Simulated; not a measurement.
**Settings compared: CuAgAs2**

Input:

```yaml
crystal:
  lattice:
    - [1.805519, 3.12725, 0.0]
    - [-1.805519, 3.12725, 0.0]
    - [0.0, 0.0, 14.728142]
  atoms:
    - { symbol: Cu, position: [0.0, 0.0, 0.0] }
    - { symbol: Cu, position: [0.0, 0.0, 0.5] }
    - { symbol: As, position: [0.33333, 0.33334, 0.08333] }
    - { symbol: As, position: [0.66667, 0.66666, 0.58333] }
    - { symbol: As, position: [0.33333, 0.33334, 0.41667] }
    - { symbol: As, position: [0.66667, 0.66666, 0.91667] }
    - { symbol: Ag, position: [0.33333, 0.33334, 0.25] }
    - { symbol: Ag, position: [0.66667, 0.66666, 0.75] }
  symmetry: { tolerance: 0.0003 }
kpoints:
  mp_grid: { grid: [6, 6, 2], shift: [0, 0, 0] }
magnetization:
  spin_polarized: false
scf:
  occupations: { method: fermi_dirac }
hamiltonian:
  pseudopotentials: { kind: paw }
  xc: pbesol
basis:
  ecutwfc: 420
output:
  forces: true
  stress: true
  eigenvalues: true
```

Launch command:

```bash
dft run input.yaml --threads 1 --pin off --max-ram 2560MiB --backend cpu --events-out ev --progress --plain --runs-dir out
```

Origin of the cell: a known structure type with other elements, at an estimated volume, so it need not be a known compound.

The smearing width isn't typed, so it takes its default of 0.1 eV.

Output of this run (shortened):

```
Warning: the atoms were moved onto the symmetric positions of the space group found under crystal.symmetry.tolerance 3.0e-4 (fractional; no operation is sought that the atoms, as they stand i […]
Pseudopotentials: kind: paw
Pseudopotential: Cu, paw, valence charge 19, recommended cutoff 420 eV (normal), Cu.paw
Pseudopotential: As, paw, valence charge 15, recommended cutoff 420 eV (normal), As.paw
Pseudopotential: Ag, paw, valence charge 19, recommended cutoff 420 eV (normal), Ag.paw
Functional definition: PBEsol
  exchange = pbesol_x
  correlation = pbesol_c
Crystal: 8 atoms, lattice volume = 166.319 Å³
Basis set: ecut = 420 eV, 3205 PW (Γ), exchange–correlation on 50×50×200 points (8 copies of the dense FFT grid, shifted against one another)
Bands: 82, of which v1, the nominal top of the filled ones, is band 68 counted from 1 (67 counted from 0)
Symmetry: 24 space group operations
Space group: P63/mmc (ITA 194), of the structure as read, at distance tolerance 1.6e-3 Å
k-points: 14 of 72
[… 9 lines left out …]
Initial density: superposition of atomic densities (neutral atoms: chi_scale 0, normalization atom), corrected by the library's trained network
Functional: x = pbesol(κ = 0.804, μ = 0.123457), c = pbesol(β = 0.046)
SCF iter   1: F=—  HF=-47471.668362 eV  Δρ=8.15e-3  dr2=7.53e-2  defer=8
SCF iter   2: F=—  HF=-47471.700835 eV  Δρ=1.38e-2  dr2=2.03e-1  defer=53
SCF iter   3: F=—  HF=-47471.650349 eV  Δρ=2.54e-3  dr2=7.29e-3  defer=53
SCF iter   4: F=—  HF=-47471.649493 eV  Δρ=7.08e-4  dr2=8.21e-4  defer=39
SCF iter   5: F=—  HF=-47471.649283 eV  Δρ=3.86e-4  dr2=2.13e-4  defer=32
SCF iter   6: F=—  HF=-47471.649241 eV  Δρ=9.35e-5  dr2=1.48e-5  defer=32
SCF iter   7: F=—  HF=-47471.649170 eV  Δρ=1.43e-5  dr2=2.56e-7  defer=32
SCF iter   8: F=—  HF=-47471.649170 eV  Δρ=1.19e-5  dr2=1.66e-7
SCF iter   9: F=-47471.649170 eV  HF=-47471.649170 eV  Δρ=2.43e-6  dr2=6.91e-9
SCF 1 converged in 9 iterations: F = -47471.649170 eV  dr2 = 6.91e-9
SCF converged after 9 iterations
Free energy (F): -47471.649170 eV
Harris-Foulkes:  -47471.649170 eV  (|F-HF|=7.04e-9)
Internal energy: -47471.510019 eV  (E = F + TS)
E sigma→0 (E₀):  -47471.579594 eV
Entropy (-TS):   -0.139150 eV (-17.394 meV/atom)
Fermi energy:    10.571644 eV
--- Per-component energies (eV) ---
  E_band       = -2636.571430
  E_kinetic    = 2063.027069
  E_local      = -24743.110221  (includes V_loc(G=0)·N_el)
  E_nonlocal   = -1735.643093
  E_hartree    = 11785.788438
  E_xc         = -858.047280
  E_vxc        = -1013.565613  (∫ρ·V_xc dr)
  E_paw        = -18083.791590  (= ΣΔE_a)
  E_vpaw       = -778.849724  (= ΣTr[D̂ρ^β])
  E_aug_tail   = 0.001070  (compensation charges beyond the density's cutoff)
  E_ewald      = -15904.658009
  E_core_change = 4.923597  (= ΣΔE_core)
  E_smearing   = -0.139150  (= −TS)
  Σ components = -47471.649170   (vs F -47471.649170, Δ=0.00e0)
--- Forces (eV/Å), atoms counted from 1 ---
  atom   1  Cu     0.000000     0.000000     0.000000
  atom   2  Cu     0.000000    -0.000000     0.000000
  atom   3  As     0.000000    -0.000000    -0.307906
  atom   4  As    -0.000000     0.000000    -0.307906
  atom   5  As     0.000000    -0.000000     0.307906
  atom   6  As     0.000000     0.000000     0.307906
  atom   7  Ag     0.000000     0.000000     0.000000
  atom   8  Ag     0.000000    -0.000000     0.000000
  max |Σ_I F_I| component: 1.67e-16 eV/Å
--- Stress (GPa, compression-positive) ---
       -3.582716       0.000000       0.000000
        0.000000      -3.582716       0.000000
        0.000000       0.000000       1.967718
  P = ⅓ Tr σ = -1.7326 GPa (-17.326 kbar)
```

The same input was run again with these changes:

1. `hamiltonian.pseudopotentials` { kind: paw } → { kind: paw, source: jth }; `hamiltonian.dispersion` default → d3bj
2. `basis.xc_grid` default → 2
3. `scf.n_extra_bands` default → 4
4. `scf.occupations.method` fermi_dirac → cold; `scf.occupations.width` default → 0.3; `kpoints.mp_grid.grid` [6, 6, 2] → [2, 2, 1]; `kpoints.mp_grid.shift` [0, 0, 0] → [0.5, 0.5, 0.5]

| run | end | SCF iterations | P (GPa) | max force component (eV/Å) | gap on mesh (eV) | moment (μB) | ΔE(σ→0) (meV/atom) |
| --- | --- | --- | --- | --- | --- | --- | --- |
| base | converged | 9 | -1.73 | 0.308 | none | – | 0 |
| 1 | input refused | 0 | – | – | – | – | – |
| 2 | converged | 9 | -1.73 | 0.308 | none | – | 0.00 |
| 3 | converged | 9 | -1.73 | 0.308 | none | – | 0.00 |
| 4 | converged | 10 | -1.24 | 0.678 | – | – | 95.64 |

Energies are compared only where functional, datasets, charge and starting cell are the same.

Not properties of the system: run 4 (too coarse or loose: `scf.occupations.width` = 0.3, `kpoints.mp_grid.grid` = [2, 2, 1]).


Run 4: the k mesh keeps only part of the crystal's symmetry; wide smearing.

Time of the base run: 14 s on 1 thread of Arm Neoverse V1 (shared host), peak memory 0.51 GiB, from the program's own first density.
